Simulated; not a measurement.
# How far is this CsB₃C₂ from the hull?

These are results of an electronic-structure code, DFT PBE, scalar-relativistic, plane waves, PAW, not measurements. Settings: cutoff 420 eV, Γ-centred meshes spaced at most about 0.3 Å⁻¹, and about 0.25 Å⁻¹ or finer for metals (2π included), Gaussian smearing. No spin polarisation.

Energies over the elements count from the elements' standard structures at the same level, with no fitted energy shifts.

Temperature and zero-point effects are left out. In CsC8 P6/mmm an odd number of electrons in the primitive cell allows no gap without spin; a larger cell or a magnetic state could open one. The reference form of C is held partly by dispersion forces, which this level lacks.

The competitors are the elements and 4 reference phases of this chemical system (from databases or known types: B13C2, B4C, B6C, CsC8), relaxed at the same level; some compounds that the Crystallography Open Database lists (CsC10) aren't among them, so the margin is a lower bound.

The candidate was reached from: CsAu3Se2 type (P-3m1).

```
CELL_PARAMETERS angstrom
4.69541 0.00000 0.00000
-2.34770 4.06634 0.00000
0.00000 0.00000 5.38120
ATOMIC_POSITIONS crystal
Cs 0.00000 0.00000 0.50000
B 0.50000 0.00000 0.00000
B 0.00000 0.50000 0.00000
B 0.50000 0.50000 0.00000
C 0.66667 0.33333 0.11447
C 0.33333 0.66667 0.88553
```

The lowest competing mixture at this composition:

```json
{"phase": "Cs", "space group": "-", "source": "element", "share of atoms": "0.1406", "ΔE_f (eV/atom)": "-0.0025"}
{"phase": "B4C", "space group": "Cm (No. 8)", "source": "Materials Project", "share of atoms": "0.6250", "ΔE_f (eV/atom)": "-0.100"}
{"phase": "CsC8", "space group": "P6/mmm (No. 191)", "source": "Materials Project", "share of atoms": "0.2344", "ΔE_f (eV/atom)": "-0.052"}
```

The lowest database cell of Cs (-0.0025) lies slightly below the reference, hence the non-zero entry.

Q: What are the hull's energy here, the candidate's formation energy and its margin?

A: The hull lies at -0.075 eV/atom, the weighted sum of the last column. The candidate has 0.574 eV/atom, which is at least 0.65 eV/atom above it. The candidate matches no cell in the subsets of the Crystallography Open Database and the Materials Project at hand. The margin is far too high for a likely synthesis.
